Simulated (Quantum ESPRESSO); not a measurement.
**Band energies of PdS$_{2}$ monolayer**

```
PdS2
1.0
    5.50129     0.00000     0.00000
    0.00000     5.40015     0.00000
    0.00000     0.00000    14.20000
S Pd
4 2
Direct
  0.88780   0.39479   0.04468
  0.38780   0.10521   0.04468
  0.11220   0.60521   0.95532
  0.61220   0.89479   0.95532
  0.00000   0.00000   0.00000
  0.50000   0.50000   0.00000
```

PBEsol (pw.x of Quantum ESPRESSO, ONCV potentials, scalar-relativistic); path ΓXSYΓS; energies in eV from the valence-band maximum.

| k (1/Å) | point | band 26 | band 27 | band 28 | band 29 | band 30 | band 31 | band 32 | band 33 |
|---|---|---|---|---|---|---|---|---|---|
| 0.00 | Γ | -2.22 | -1.57 | -0.91 | -0.87 | 0.00 | 2.13 | 2.39 | 2.62 |
| 0.19 |  | -2.03 | -1.58 | -1.01 | -0.87 | -0.06 | 2.01 | 2.27 | 2.49 |
| 0.39 |  | -1.58 | -1.52 | -1.18 | -0.74 | -0.11 | 1.87 | 1.88 | 2.50 |
| 0.58 | X | -1.49 | -1.32 | -1.32 | -0.31 | -0.31 | 1.84 | 1.84 | 2.59 |
| 0.77 |  | -1.47 | -1.25 | -1.25 | -0.48 | -0.48 | 1.62 | 1.62 | 2.85 |
| 0.96 |  | -1.49 | -1.19 | -1.19 | -0.86 | -0.86 | 1.36 | 1.36 | 3.26 |
| 1.15 | S | -1.67 | -1.36 | -1.36 | -0.93 | -0.93 | 1.28 | 1.28 | 3.47 |
| 1.35 |  | -1.50 | -1.45 | -1.45 | -0.70 | -0.70 | 1.49 | 1.49 | 3.29 |
| 1.54 |  | -1.61 | -1.49 | -1.49 | -0.33 | -0.33 | 1.70 | 1.70 | 3.08 |
| 1.73 | Y | -1.68 | -1.49 | -1.49 | -0.18 | -0.18 | 1.69 | 1.69 | 3.05 |
| 1.92 |  | -1.70 | -1.67 | -1.26 | -0.64 | -0.01 | 1.68 | 2.06 | 2.83 |
| 2.12 |  | -1.98 | -1.60 | -1.01 | -0.87 | -0.02 | 1.95 | 2.37 | 2.68 |
| 2.31 | Γ | -2.22 | -1.57 | -0.91 | -0.87 | 0.00 | 2.13 | 2.39 | 2.62 |
| 2.44 |  | -2.07 | -1.58 | -0.95 | -0.89 | -0.03 | 2.05 | 2.41 | 2.55 |
| 2.58 |  | -1.75 | -1.63 | -1.07 | -0.90 | -0.10 | 1.90 | 2.20 | 2.61 |
| 2.71 |  | -1.69 | -1.44 | -1.16 | -0.90 | -0.23 | 1.74 | 1.91 | 2.73 |
| 2.85 |  | -1.75 | -1.28 | -1.18 | -0.91 | -0.50 | 1.51 | 1.64 | 2.98 |
| 2.98 |  | -1.52 | -1.34 | -1.25 | -0.93 | -0.80 | 1.34 | 1.39 | 3.32 |
| 3.12 | S | -1.67 | -1.36 | -1.36 | -0.93 | -0.93 | 1.28 | 1.28 | 3.47 |

The PBEsol gap is indirect, 1.28 eV, from Γ to S; the smallest direct gap is 1.69 eV. Another valence extremum on the path lies within 0.02 eV, too close to call. The valence-band maximum lies 5.58 eV below the vacuum level.

Spin-orbit splittings are left out.

Geometry relaxed with PBEsol.

This is a model layer cut from the bulk structure; whether it is stable on its own was not checked.
